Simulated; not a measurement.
Question: Te2Pd in space group P-3m1 (No. 164; Te on 2d, Pd on 1a) is relaxed with r²SCAN (plane waves, PAW). What lattice parameters of the conventional cell result?

Answer: a = 4.072 Å, c = 5.231 Å.

Question: Give the free coordinates with the occupied sites.

Answer: In one choice of origin and axes:

```tsv
atom	site	symmetry	x	y	z
Te	2d	3m.	0.3333	0.6667	0.2615
Pd	1a	-3m.	0.0000	0.0000	0.0000
```

Question: Is it a metal or does it have a gap at this level?

Answer: No gap at this level.

The workflow started from a Materials Project entry (that database holds measured and hypothetical structures alike); the Crystallography Open Database files this formula in space group No. 164, but the cells were not matched. Whether it is the stable phase at ambient conditions was not checked. The cell was relaxed with r²SCAN under the symmetry of its start; whether a distortion lowers the energy is not shown. The run is not spin-polarised. Scalar-relativistic: spin–orbit coupling is off unless named, which matters more the heavier the elements.

Potentials: the later of the program's two PAW sets.
